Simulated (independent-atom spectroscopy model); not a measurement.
Calculated thin-foil intensities (RBEB ionisation, xraylib yields and rates) for an ideal detector. Only a fixed set of main lines is modelled (Kα, Kβ; from Sc Lℓ, Lη, Lα, Lβ1-4,6,15, Lγ1-3; from Gd Mα and Mβ, which are rough), and Siegbahn partners within 80 eV are merged at their weighted mean. Lines under 0.5 % are left out. Conditions: 200 keV beam, spectrum up to 10 keV.

Q: Every element of the compound shows at least one peak. Which elements are present, and in what ratio?

```
energy (keV)  relative intensity
       0.677               100.0
       1.041                20.3
       1.482                 2.5
       1.542                0.92
       1.694                60.2
       1.752                25.8
       1.823                 3.6
       4.993                 1.1
       5.633                27.3
       6.196                 1.8
       6.206                12.1
       6.317                 2.6
       6.587                 4.6
       7.183                 2.1
       7.482                 1.1
```

In this model the signal per atom, relative to the largest, is 0.553 for the peak at 0.677, 0.674 for the peak at 1.041, 1.00 for the peak at 1.694, 0.908 for the peak at 5.633.

A: Rb₂NaSmF₆. Assignments: 0.677 F Kα1,2, 1.041 Na Kα1,2, 1.482 Rb Lℓ, 1.542 Rb Lη, 1.694 Rb Lα1,2, 1.752 Rb Lβ1, 1.823 Rb Lβ3,4, 4.993 Sm Lℓ, 5.633 Sm Lα1,2, 6.196 Sm Lβ4, 6.206 Sm Lβ1, 6.317 Sm Lβ3, 6.587 Sm Lβ2,15, 7.183 Sm Lγ1, 7.482 Sm Lγ2,3. Intensity over signal per atom gives F 100.0/0.553 ≈ 180, Na 20.3/0.674 ≈ 30, Rb 60.2/1.00 ≈ 60, Sm 27.3/0.908 ≈ 30, in the ratio 6 : 1 : 2 : 1.
